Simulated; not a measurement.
SmTe:
```cif
data_SmTe
_chemical_formula_sum 'Sm1 Te1'
_space_group_name_H-M_alt 'P 1'
_space_group_IT_number 1
_cell_length_a 4.61905
_cell_length_b 4.61905
_cell_length_c 4.61905
_cell_angle_alpha 60.000
_cell_angle_beta 60.000
_cell_angle_gamma 60.000
loop_
_space_group_symop_operation_xyz
  'x, y, z'
loop_
_atom_site_label
_atom_site_type_symbol
_atom_site_fract_x
_atom_site_fract_y
_atom_site_fract_z
_atom_site_occupancy
Sm1 Sm 0.00000 0.00000 0.00000 1
Te1 Te 0.50000 0.50000 0.50000 1
```
Starting moments (μB, in the order of the atoms Sm Te): 6.1 -0.1.

Relaxed with r²SCAN.

### Question
Which orbitals make up the states near the Fermi level at the r²SCAN level (PAW)?

### Answer
Within 0.5 eV of the Fermi level: Sm 4f 88 %, Sm 5d 10 %. Projections are on Löwdin-orthogonalised atomic valence shells; empty p or d shells of many metals are not among them.

### Question
Tabulate the density of states.

### Answer
States/eV per cell of 2 atoms, in 0.25 eV bins, energy from the Fermi level.

| E (eV) | total | Sm 4f | Sm 5d | Te 5p |
|---|---|---|---|---|
| -7.85 | 0.00 | 0.00 | 0.00 | 0.00 |
| -7.60 | 0.00 | 0.00 | 0.00 | 0.00 |
| -7.35 | 0.00 | 0.00 | 0.00 | 0.00 |
| -7.10 | 0.00 | 0.00 | 0.00 | 0.00 |
| -6.85 | 0.00 | 0.00 | 0.00 | 0.00 |
| -6.60 | 0.00 | 0.00 | 0.00 | 0.00 |
| -6.35 | 0.00 | 0.00 | 0.00 | 0.00 |
| -6.10 | 0.00 | 0.00 | 0.00 | 0.00 |
| -5.85 | 0.00 | 0.00 | 0.00 | 0.00 |
| -5.60 | 0.00 | 0.00 | 0.00 | 0.00 |
| -5.35 | 0.00 | 0.00 | 0.00 | 0.00 |
| -5.10 | 0.23 | 0.00 | 0.05 | 0.13 |
| -4.85 | 0.78 | 0.00 | 0.17 | 0.47 |
| -4.60 | 1.65 | 0.01 | 0.31 | 1.04 |
| -4.35 | 2.23 | 0.01 | 0.35 | 1.52 |
| -4.10 | 1.80 | 0.01 | 0.23 | 1.33 |
| -3.85 | 1.23 | 0.01 | 0.16 | 0.95 |
| -3.60 | 2.78 | 0.03 | 0.57 | 2.08 |
| -3.35 | 5.94 | 0.08 | 1.39 | 4.36 |
| -3.10 | 3.79 | 0.09 | 0.70 | 2.92 |
| -2.85 | 2.26 | 0.08 | 0.31 | 1.83 |
| -2.60 | 0.93 | 0.04 | 0.11 | 0.76 |
| -2.35 | 0.34 | 0.02 | 0.02 | 0.29 |
| -2.10 | 0.03 | 0.00 | 0.00 | 0.03 |
| -1.85 | 0.00 | 0.00 | 0.00 | 0.00 |
| -1.60 | 0.00 | 0.00 | 0.00 | 0.00 |
| -1.35 | 0.00 | 0.00 | 0.00 | 0.00 |
| -1.10 | 11.70 | 11.54 | 0.09 | 0.05 |
| -0.85 | 0.30 | 0.28 | 0.00 | 0.01 |
| -0.60 | 0.09 | 0.01 | 0.07 | 0.00 |
| -0.35 | 3.07 | 2.69 | 0.34 | 0.01 |
| -0.10 | 8.94 | 8.58 | 0.27 | 0.07 |
| 0.15 | 0.58 | 0.25 | 0.28 | 0.04 |
| 0.40 | 0.64 | 0.15 | 0.42 | 0.05 |
| 0.65 | 1.68 | 1.01 | 0.55 | 0.07 |
| 0.90 | 3.56 | 2.80 | 0.66 | 0.05 |
| 1.15 | 1.20 | 0.18 | 0.87 | 0.07 |
| 1.40 | 1.41 | 0.09 | 1.09 | 0.09 |
| 1.65 | 1.62 | 0.07 | 1.25 | 0.09 |
| 1.90 | 1.73 | 0.07 | 1.32 | 0.09 |
| 2.15 | 2.01 | 0.07 | 1.49 | 0.09 |
| 2.40 | 2.50 | 0.08 | 1.78 | 0.11 |
| 2.65 | 2.71 | 0.06 | 1.92 | 0.14 |
| 2.90 | 3.48 | 0.09 | 2.49 | 0.18 |
| 3.15 | 3.06 | 0.14 | 2.12 | 0.17 |
| 3.40 | 3.42 | 0.22 | 2.15 | 0.24 |
| 3.65 | 4.83 | 0.54 | 2.87 | 0.34 |
| 3.90 | 6.46 | 3.22 | 1.93 | 0.30 |
| 4.15 | 3.63 | 1.05 | 1.49 | 0.27 |
| 4.40 | 3.18 | 0.92 | 1.32 | 0.21 |
| 4.65 | 3.44 | 1.78 | 0.81 | 0.15 |

Space group Fm-3m (rock salt). The workflow started from an entry of the Crystallography Open Database (COD). Whether it is the stable phase at ambient conditions was not checked. The r²SCAN relaxation kept the symmetry of its start; its stability against distortions is not shown here. Magnetic state: ferromagnetic, the only order run, not a proven ground state. The cell computed holds one magnetic atom, so no antiferromagnetic order was within reach. Caveat: open 4f shells can settle in a state that is not the lowest. Other orbital occupations within this spin state were not tried. No Hubbard U is applied. Scalar-relativistic: spin–orbit coupling is off unless named, which matters more the heavier the elements.

Potentials: the later of the program's two PAW sets.
